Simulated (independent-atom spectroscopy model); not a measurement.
**NaGaCl₄: ion backscattering**

Material: NaGaCl₄, density 2.507 g/cm³ (from a DFT-relaxed cell). Simulated ion backscattering from a thin film (Rutherford cross sections with L'Ecuyer screening, mean atomic weights, no energy loss or resonances); ideal resolution, and atoms about as light as the ion give no peak.

Conditions: 0.1 MeV ¹H ions, scattering angle 160°.

```
energy (keV)  assignment  relative intensity  kinematic factor  cross section (b/sr)
        84.4          Na                10.5            0.8436                  16.4
        89.6          Cl               100.0            0.8956                  38.9
        94.5          Ga                81.0            0.9455                   126
```

Q: How do the shares of the listed intensity compare with the atomic fractions?

A: Cl: 52.2 % of the intensity, 66.7 % of the atoms; Ga: 42.3 % of the intensity, 16.7 % of the atoms; Na: 5.5 % of the intensity, 16.7 % of the atoms. The Rutherford cross section grows roughly as Z².
